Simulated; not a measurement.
TeO2:
```yaml
crystal:
  lattice:
    - [4.43441, 0.00000, 0.00000]
    - [0.00000, 4.88378, 0.00000]
    - [0.00000, 0.00000, 8.78168]
  atoms:
    - { symbol: Te, position: [0.38143, 0.03235, 0.60250] }
    - { symbol: Te, position: [0.11857, 0.96765, 0.10250] }
    - { symbol: Te, position: [0.88143, 0.46765, 0.39750] }
    - { symbol: Te, position: [0.61857, 0.53235, 0.89750] }
    - { symbol: O, position: [0.77393, 0.14321, 0.53986] }
    - { symbol: O, position: [0.72607, 0.85679, 0.03986] }
    - { symbol: O, position: [0.27393, 0.35679, 0.46014] }
    - { symbol: O, position: [0.22607, 0.64321, 0.96014] }
    - { symbol: O, position: [0.17069, 0.75321, 0.27508] }
    - { symbol: O, position: [0.32931, 0.24679, 0.77508] }
    - { symbol: O, position: [0.67069, 0.74679, 0.72492] }
    - { symbol: O, position: [0.82931, 0.25321, 0.22492] }
```

x, y and z are the axes in which the lattice vectors are written.

Q: Give the high-frequency dielectric tensor and the Born effective charge tensors of the independent atoms from DFPT, r²SCAN (plane waves, PAW).

A: 
ε∞:
```
4.43  0.00  0.00
0.00  4.37  0.00
0.00  0.00  4.85
```
Z* of atom 1 (Te), rows: field, columns: displacement, in e:
```
 4.28  -1.13   0.68
-1.11   4.26  -0.54
 0.15  -1.56   4.90
```
Z* of atom 5 (O), rows: field, columns: displacement, in e:
```
-2.97  -0.97   0.77
-0.22  -1.84   0.50
 1.03   1.60  -1.97
```
Z* of atom 9 (O), rows: field, columns: displacement, in e:
```
-1.31  -0.20   0.14
-0.73  -2.42   1.35
 0.62   1.49  -2.94
```

Static charges for comparison (Bader): Te1 +2.45, O5 -1.22, O9 -1.22 e. Born charges measure polarisation by displacement and can exceed these by far.

Space group P2_12_12_1. The workflow started from a Materials Project entry (that database holds measured and hypothetical structures alike); the Crystallography Open Database files this formula in space group No. 19, but the cells were not matched. Its standing as an ambient phase is unchecked. The cell was relaxed with r²SCAN under the symmetry of its start; whether a distortion lowers the energy is not shown. Scalar-relativistic: spin–orbit coupling is off unless named, which matters more the heavier the elements.

Potentials: the earlier of the program's two PAW sets. The files were generated under PBE; for other functionals the program regenerates the frozen cores, and for LDA and PBEsol the local potential too.
